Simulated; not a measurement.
MoSe₂:
```
CELL_PARAMETERS angstrom
      1.66030     0.95858     7.65739
     -1.66030     0.95858     7.65739
      0.00000    -1.91715     7.65739
ATOMIC_POSITIONS crystal
  Mo 0.33322 0.33322 0.33322
  Se 0.59391 0.59391 0.59391
  Se 0.73920 0.73920 0.73920
```

Relaxed with PBE. Special points in fractions of this cell's reciprocal vectors: Γ (0.000, 0.000, 0.000); T (0.500, 0.500, 0.500); H2 (0.823, 0.177, 0.500); H0 (0.500, -0.177, 0.177); L (0.500, 0.000, 0.000); S0 (0.339, -0.339, 0.000); S2 (0.661, 0.000, 0.339); F (0.500, 0.000, 0.500).

Task: List the band energies nearest the valence-band maximum at these points for PBE (plane waves, PAW).

Result: In eV from the valence-band maximum; about four levels below and three above (degenerate sets whole), none deeper than 8.9 eV; points with the same levels are listed once.

```tsv
k	below	above
Γ	-1.42 -1.16 -1.16 -0.45	2.82 2.82 3.07 3.07
T	-2.13 -2.13 -1.15 -1.15 -0.03	2.83 2.83 3.05 3.05
H2	-3.38 -2.92 -2.10 -0.01	1.46 2.57 3.04
L	-2.75 -1.81 -0.72 -0.67	1.87 2.25 3.61
S0	-3.39 -2.91 -2.11 0.00	1.45 2.57 3.05
F	-2.74 -1.94 -0.69 -0.67	1.86 2.30 3.40
```

Space group R3m. The workflow started from a Materials Project entry (that database holds measured and hypothetical structures alike); the Crystallography Open Database copy checked does not list it. It is not the phase usual at ambient conditions (space group No. 194). The PBE relaxation kept the symmetry of its start; whether a distortion lowers the energy is not shown. The run is not spin-polarised. A crystal of weakly bound layers computed without a dispersion correction: PBE alone leaves the layers too far apart (7.66 Å per layer here), which weakens their coupling and shifts the bands, notably the highest valence band between Γ and T. At the true spacing the valence-band maximum and the gap can therefore differ. Scalar-relativistic: spin–orbit coupling is off unless named, which matters more the heavier the elements.

Potentials: the later of the program's two PAW sets.
